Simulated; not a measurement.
Cr$_{2}$OSSe:
```
Cr2OSSe
1.0
    3.86606     0.00000     0.00000
    0.00000     3.86606     0.00000
    0.00000     0.00000    33.00000
O Cr Se S
1 2 1 1
Direct
  0.00000   0.00000   0.50926
  0.00000   0.50000   0.50287
  0.50000   0.00000   0.50287
  0.50000   0.50000   0.45145
  0.50000   0.50000   0.54855
```
The run is spin-polarised; directions of the spins, atom by atom: 0 ↑ ↓ 0 0.
The layer is periodic in x and y and isolated along z.

Relaxed with PBE. Special points in fractions of this cell's reciprocal vectors: M (0.500, 0.500, 0.000); Γ (0.000, 0.000, 0.000); X (0.000, 0.500, 0.000).

**Question.** List the band energies nearest the valence-band maximum at these points for PBE in a plane-wave PAW code.

**Answer.** In eV from the valence-band maximum; about four levels below and three above (degenerate sets whole), none deeper than 8.9 eV; points with the same levels are listed once.

```
k                      below           above
---  -----------------------  --------------
M ↑  -2.41 -1.63 -0.75 -0.11  0.38 1.98 2.16
Γ ↑  -1.33 -1.29 -0.80 -0.52  0.37 1.43 1.59
X ↑   -1.79 -0.94 -0.41 0.00  1.17 1.55 1.63
X ↓  -1.96 -1.45 -1.32 -0.04  1.05 1.22 1.52
```

Space group P4mm (V2Se2O-type). The layer was typed in or built on a layer type; whether it exists free-standing was not checked. The cell was relaxed with PBE under the symmetry of its start, as lowered by the spin order; whether a distortion lowers the energy is not shown. Spin order of the final state: antiferromagnetic, chosen from 5 collinear starts compared on coarse meshes (ties went to the first, and starts can fall back to one state), not a proven ground state. No Hubbard U is applied. Point labels and valley counts follow the cell and symmetry of the run, lower than the named group. Spin–orbit coupling is left out wherever it is not named.

Potentials: the later of the program's two PAW sets.
